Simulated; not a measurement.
AlN (rock salt), relaxed and computed with several functionals (plane waves, PAW).

| functional | a (Å) | gap (eV) | B₀ by P(V) fit (GPa) |
|---|---|---|---|
| HSE06 | ? | ? | ? |
| PBEsol | 4.045 | 4.55 | 263 |
| PBE | 4.071 | 4.44 | 251 |
| r²SCAN | 4.038 | 5.52 | 276 |

Question: Some entries are withheld; supply them.

Answer: 
- HSE06, a (Å): 4.030
- HSE06, gap (eV): 6.14
- HSE06, B₀ by P(V) fit (GPa): 280

Not the usual ambient phase: AlN, rock salt. All cells were relaxed under the symmetry of their starts (and spin orders); stability against distortions was not tested throughout.

Potentials: the later of the program's two PAW sets.

The program is a plane-wave DFT code.
